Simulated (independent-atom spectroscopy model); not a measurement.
## X-ray reflectivity of Nb₂O₅ / Ru / La / W / SrTiO₃

Simulated: specular X-ray reflectivity by Parratt recursion with Névot-Croce roughness and Henke factors; no beam divergence or background; θ is the grazing angle of incidence, not 2θ. Photon energy 8047.8 eV; layers from the top.

| layer | density (g/cm³) | thickness (nm) | roughness of its top (nm) |
| --- | --- | --- | --- |
| Nb₂O₅ | 4.53 | 7.66 | 0.13 |
| Ru | 11.49 | 16.8 | 0.26 |
| La | 5.51 | 23.5 | 0.59 |
| W | 18.03 | 35.1 | 0.62 |
| SrTiO₃ | 5.12 | substrate | 0.46 |

(θ (°), log₁₀ R): (0.060, -0.01), (0.070, -0.01), (0.080, -0.01), (0.090, -0.01), (0.100, -0.01), (0.110, -0.01), (0.120, -0.02), (0.130, -0.02), (0.140, -0.02), (0.150, -0.02), (0.160, -0.02), (0.170, -0.02), (0.180, -0.03), (0.190, -0.03), (0.200, -0.03), (0.210, -0.03), (0.220, -0.03), (0.230, -0.04), (0.240, -0.04), (0.250, -0.04), (0.260, -0.05), (0.270, -0.05), (0.280, -0.05), (0.290, -0.06), (0.300, -0.06), (0.310, -0.07), (0.320, -0.08), (0.330, -0.09), (0.340, -0.10), (0.350, -0.11), (0.360, -0.12), (0.370, -0.14), (0.380, -0.16), (0.390, -0.19), (0.400, -0.22), (0.410, -0.26), (0.420, -0.30), (0.430, -0.34), (0.440, -0.38), (0.450, -0.44), (0.460, -0.51), (0.470, -0.62), (0.480, -0.81), (0.490, -1.10), (0.500, -1.11), (0.510, -0.93), (0.520, -0.95), (0.530, -1.23), (0.540, -2.10), (0.550, -2.14), (0.560, -1.27), (0.570, -0.98), (0.580, -0.90), (0.590, -0.92), (0.600, -0.99), (0.610, -1.17), (0.620, -1.52), (0.630, -1.68), (0.640, -1.51), (0.650, -1.46)

The reflectivity stays below one half from 0.43° on. Away from its ends the grid shows 3 minima deeper than 0.02 in log₁₀ R, and log₁₀ R is -1.5 at 0.65°.
